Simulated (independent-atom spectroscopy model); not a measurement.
# Angle-resolved photoemission from 0.55 nm HfN on GaAs

Simulated: angle-resolved photoelectron peak ratio of a uniform film on a substrate, with effective attenuation lengths from TPP-2M inelastic mean free paths (nominal band gaps) corrected for elastic scattering by the single-scattering albedo, Dirac-Hartree-Slater cross sections, magic-angle geometry in the dipole approximation. Angles are from the surface normal. Film HfN (12.42 g/cm³) on GaAs (5.32 g/cm³), photon energy 1486.7 eV, peaks Hf 4d5/2 (film) and Ga 2p3/2 (substrate).

Attenuation lengths: 1.54 nm for the film peak in the film, 0.657 nm for the substrate peak in the film and 0.826 nm in the substrate.

The ratio is R = R∞·[1 − exp(−d/(L_f cos θ))]/exp(−d/(L_s cos θ)), with L_f and L_s the first two lengths and R∞ = 1.355 the ratio of the bulk signals, which holds the third.

```
emission angle (°)  film/substrate ratio
                 0                 0.942
                10                 0.966
                20                  1.05
                30                  1.21
                40                  1.51
                45                  1.76
                50                  2.13
                55                  2.71
```
